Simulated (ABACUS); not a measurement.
## Checks by hand on a (001) slab of PbSe (cut from a parent of space group no. 225; 8 atoms in the cell)

```
CELL_PARAMETERS angstrom
      4.37109     0.00000     0.00000
     -4.37109     4.37109     0.00000
      0.00000     0.00000    21.27250
ATOMIC_POSITIONS crystal
  Pb 0.00000 0.00000 0.42735
  Pb 0.00000 0.50000 0.28205
  Pb 0.00000 0.00000 0.71795
  Pb 0.00000 0.50000 0.57264
  Se 0.00000 0.50000 0.42735
  Se 0.00000 0.00000 0.28205
  Se 0.00000 0.50000 0.71795
  Se 0.00000 0.00000 0.57264
```

All values come from this method and carry its errors: ABACUS 3.10.1 with PBE, numerical atomic orbitals DZP (confined pseudo-atomic orbitals with Gaussian additions; energy shift 0.01 Ry), PseudoDojo 0.5 standard norm-conserving PBE (tails mended) pseudopotentials.

Main settings: basis = DZP numerical atomic orbitals, energy shift 0.01 Ry; KPT = Gamma 6 6 1 0 0 0; basis_type = lcao; ecutwfc = 100 Ry; smearing_method = gaussian; smearing_sigma = 0.00734986 Ry; potentials = PseudoDojo 0.5 standard norm-conserving PBE (tails mended); symmetry = 1.

Spin-orbit coupling is left out, which matters for bands and gaps with elements this heavy. The atom-centred basis is finite, which shifts total energies, gaps and forces against plane waves. No dipole correction was used; where the two faces of such a cut differ, images can couple through a dipole. The bare cut can leave dangling bonds, and the run has no spin polarisation, so a lower magnetic or reconstructed surface may exist.

A band-structure run on this density gave a gap of 1.04 eV along the path. From the bottom of the conduction band at X toward M, the level moves away from the edge by 0.0893 eV at Δk = 0.0719 Å⁻¹ and by 0.3310 eV at Δk = 0.1437 Å⁻¹.

Q: Estimate the effective masses, and the wavelength of a photon at the gap.

A: For a parabola ΔE = ħ²Δk²/(2m*), with ħ²/(2mₑ) = 3.810 eV Å², so m*/mₑ = 3.810 Δk²/ΔE. At the bottom of the conduction band: 3.810 × 0.0719²/0.0893 = 0.22 from the nearer point and 0.24 from the farther. Where the two differ the band is not parabolic over this range, and the mass at the edge lies beyond the nearer value. These are masses along one direction, for the outermost band, at this level of theory and without spin-orbit coupling. The gap corresponds to λ = 1239.8 nm eV/1.04 eV = 1192 nm; semi-local functionals usually give gaps below the measured ones.

The atomic orbitals were generated for these runs; they are not ABACUS's published sets and were checked against plane waves on a few crystals only.

“Tails mended”: in these copies of the files the far tail of each local potential was reset to the Coulomb form.
